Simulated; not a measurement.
AlInSb2 in space group R3m (No. 160; Al on 3a, In on 3a, Sb on 3a, Sb on 3a) under volume change, the unnamed program at the LDA level (PAW), shape and atoms relaxed at each volume.

```tsv
V (Å³/atom)	E − E(relaxed) (meV/atom)	P (GPa)	gap on the k-mesh (eV)
28.117	47.5	5.97	0.74
29.044	19.9	3.64	0.79
29.971	4.7	1.67	0.65
30.898	0.0	0.00	0.46
31.825	4.2	-1.41	0.27
32.752	15.9	-2.60	0.09
33.679	33.8	-3.56	0.00
```

Q: What does a third-order Birch–Murnaghan fit give for V₀, B₀ and B′?

A: V₀ = 30.90 Å³/atom, B₀ = 50.8 GPa, B′ = 4.7.

The first step of the workflow began from a Materials Project structure, measured or hypothetical; the Crystallography Open Database copy checked does not list it. With Al and In taken as one species the cell has the higher symmetry F-43m, so it may be an ordered model of a mixed-site phase. Whether it is the stable phase at ambient conditions was not checked. The LDA relaxation kept the symmetry of its start; of distortions, only those at the zone centre were tested. Scalar-relativistic: spin–orbit coupling is off unless named, which matters more the heavier the elements.

Potentials: the later of the program's two PAW sets.
